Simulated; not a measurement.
Formation energies at 0 K from DFT-PBE with PAW potentials, against the elements in the same set-up, with no fitted corrections:

```
phase                       ΔH_f (eV/atom)
--------------------------  --------------
Mo3Ir, Cu3Au type                   -0.010
MoIr3, Cu3Au type                   -0.273
MoIr, L1₀ or tetragonal B2          -0.307
```

Is MoIr, L1₀ or tetragonal B2 stable against these phases and the elements?

The lowest competing mixture is 0.67 MoIr3 + 0.33 Mo (fractions of atoms) at -0.182 eV/atom, so it lies 125 meV/atom below it and is stable within this set. All three compounds here are constructed cells. The known structures (A15 Mo3Ir, orthorhombic B19 MoIr and hexagonal D0₁₉ MoIr3) are not among them and could change the result, so this does not show that the tetragonal cell is the ground state of MoIr.

Constructed cells (a structure type filled with these elements, in neither database checked): Mo3Ir, Cu3Au type; MoIr3, Cu3Au type. Typed or built starts, not in the databases checked: MoIr, L1₀ or tetragonal B2 (two names for one lattice; it relaxed to a = 2.76 Å and c = 3.92 Å in the two-atom cell, close to fcc-like L1₀ and far from cubic B2). All cells were relaxed under the symmetry of their starts (and spin orders); stability against distortions was not tested throughout. Named crystals with no word on spin ran without spin polarisation. Scalar-relativistic: spin–orbit coupling is off unless named, which matters more the heavier the elements.

Potentials: the earlier of the program's two PAW sets.

Formation energies count from the lowest solids of the elements computed at the same level, not from gases.
